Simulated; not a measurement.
Phonons of a relaxed structure of Pd by density-functional perturbation theory (low response-accuracy setting, no LO–TO term) at Γ and zone-boundary points with q components 0 or ½ of the primitive reciprocal vectors. Computed with r2SCAN (plane waves to 500 eV, PAW, scalar-relativistic). Γ-centred k-mesh 20×20×20, Fermi–Dirac smearing 0.05 eV. The values are rounded to 5 cm⁻¹; in metals and narrow-gap cells they move by 10 % and more with mesh and smearing.

```yaml
crystal:
  lattice:
    - [0.00000, 1.95418, 1.95418]
    - [1.95418, 0.00000, 1.95418]
    - [1.95418, 1.95418, 0.00000]
  atoms:
    - { symbol: Pd, position: [0.00000, 0.00000, 0.00000] }
```

Space group Fm-3m (No. 225), fcc (Cu type).

```
q            wavenumbers (cm⁻¹; i marks imaginary)
-----------  -------------------------------------
Γ                                           0 (×3)
L (½, 0, 0)                          110 (×2), 225
X (½, ½, 0)                          150 (×2), 215
```

No instability shows at these points (nothing beyond 15i cm⁻¹, the threshold used here). Other wavevectors were not sampled, so this does not prove stability.

The run was non-spin-polarised, so it does not show whether r2SCAN would give Pd a magnetic moment; real Pd is paramagnetic.
